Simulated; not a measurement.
## PaBi₃

Method: PBEsol, scalar-relativistic; collinear spin; PAW, 420 eV, 10×10×10 k-mesh, Gaussian smearing of 0.05 eV. The datasets are the program's generated set soft_2.

```
Bi Pa
1.0
    -2.27261    2.27261    5.40368
     2.27261   -2.27261    5.40368
     2.27261    2.27261   -5.40368
Bi Pa
3 1
Direct
  0.75000 0.25000 0.50000
  0.25000 0.75000 0.50000
  0.50000 0.50000 0.00000
  0.00000 0.00000 0.00000
```

The chain of runs began from a structure of the Materials Project database, expanded in volume; all values here are this work's own. Such entries can be computed or ordered models and not known phases.

Magnetic state: non-magnetic, site spin moments none.

Cell and atoms are those of this level's equilibrium.

The cell has space group I4/mmm (read at 0.01 Å). In it the stress is 0.15, 0.15, 0.11, 0.00, 0.00, 0.00 GPa and the largest force component 0.000 eV/Å. Each change below starts from this cell, without further relaxation. Stress is in GPa, positive in compression, in the order xx, yy, zz, yz, xz, xy; energies are counted from the cell above and are free energies with the smearing's entropy, which match forces and stress in a metal.

What happens when atom 2 (Bi) is moved by 0.02 Å along z?

The energy changes by 0.6 meV per cell, and the force on it along the shift is -0.064 eV/Å (−F/u = 3.19 eV/Å²). Stress: 0.16, 0.14, 0.12, 0.00, 0.00, 0.00.
```tsv
atom	Fx (eV/Å)	Fy	Fz
Bi1	0.000	0.000	-0.006
Bi2	0.000	0.000	-0.064
Bi3	0.000	0.000	0.050
Pa4	0.000	0.000	0.020
```

What stress follows from an engineering strain of 1 % in zz, atoms carried along?

-0.27, -0.27, -0.97, 0.00, 0.00, 0.00 GPa; the energy changes by 3.0 meV per cell.
The change of the stress over the strain gives a clamped-atom stiffness of about 108 GPa for this component, a secant value that lies under the elastic constant in tension and over it in compression, by several per cent for each per cent of strain.
In a harmonic crystal the energy would rise by V(½Cε² − σ₀ε), with σ₀ the stress of the unstrained cell, = 3.0 meV, which matches.

For elements this heavy, spin–orbit coupling would shift levels and gaps; it isn't included here. The run wasn't fully tested for a lower electronic state. The starting moments died out; a magnetic state reached from other starts isn't excluded.

Cost: 3 timed runs behind this (inputs of 4 atoms) took 13 to 22 s of wall time each, on 4 threads (processor not recorded). The program was a development build.
